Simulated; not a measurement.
A short materials screen. A working magnet needs a large saturation polarisation and a Curie temperature well above its operating point.

The reference row is hcp Co. Operating temperature 450 K. The collinear order of each row was imposed and found stable against small rotations, which does not prove it the lowest.

Where the numbers come from: net moment, T_C, mean-field T_C: PBEsol, couplings at constrained moments, classical spins; volume per atom: cell as filed or relaxed beforehand, not relaxed at this level.

Magnetic states: CoPt ferromagnetic, as set for this run; fcc Ni ferromagnetic, as set for this run; hcp Co ferromagnetic, as set for this run; MnSi ferromagnetic, as set for this run. Cells under pressure at the level used (negative: too large): CoPt −7 GPa, fcc Ni −2 GPa, hcp Co −6 GPa, MnSi −2 GPa. Spin–orbit coupling is left out unless named.

| crystal | net moment (μB/atom) | V (Å³/atom) | T_C, Tyablikov (K) | T_C, mean field (K) |
|---|---|---|---|---|
| CoPt (P4/mmm) | 1.12 | 13.36 | 650 | 880 |
| fcc Ni | 0.61 | 10.49 | 490 | 590 |
| hcp Co, reference | 1.59 | 10.64 | 1400 | 1800 |
| MnSi (P2₁3) | 0.43 | 11.27 | 95 | 250 |

The figures follow from the printed values by these rules: μ₀M_s = μ₀μ_B × moment/V = 11.65 T × moment/V; ceiling (μ₀M_s)²/4μ₀ = 198.9 × (μ₀M_s)²; reduced temperature by the Tyablikov value (over 1: not ordered).

Task: Work out saturation polarisation, energy-product ceiling and T/T_C for fcc Ni.

Result: 
- μ₀M_s = 11.65 × 0.61/10.49 = 0.677 T
- energy-product ceiling: 198.9 × 0.677² = 91 kJ/m³
- T/T_C: 450/490 = 0.92

Task: Put the candidates in order of saturation polarisation, highest first.

Result: The same steps for every row:

```csv
crystal,μ₀M_s (T),energy-product ceiling (kJ/m³),T/T_C
CoPt (P4/mmm),0.977,190,0.69
fcc Ni,0.677,91,0.92
"hcp Co, reference",1.741,600,0.32
MnSi (P2₁3),0.444,39,4.74
```

In order of saturation polarisation, highest first: hcp Co (1.741 ± 0.072), CoPt (0.977 ± 0.040), fcc Ni (0.677 ± 0.028), MnSi (0.444 ± 0.018). The ± follows from allowances picked for this note (net moment 4 %, volume per atom 1 %), carried to first order and added in quadrature; ≈ joins neighbours closer than their two ± added in quadrature. On this figure 0 of 3 candidates do clearly better than the reference.

Moments are for 0 K. Mean field overestimates T_C; couplings of metals are not converged in the k mesh. The energy-product ceiling also needs a large anisotropy, which is not computed here. Rows were sampled with a lean to familiar crystals, related or not, whatever their agreement with measurement; tables with many equal figures were not kept. Limits of the draw: over 0.05 μB an atom. As a rule kept out of such tables: 4f compounds, open-shell compounds run without a Hubbard term, cells found unstable in the tests at hand, cells close to a higher symmetry, and runs set to a pressure or over 12 % in volume from the crystal's fullest run.
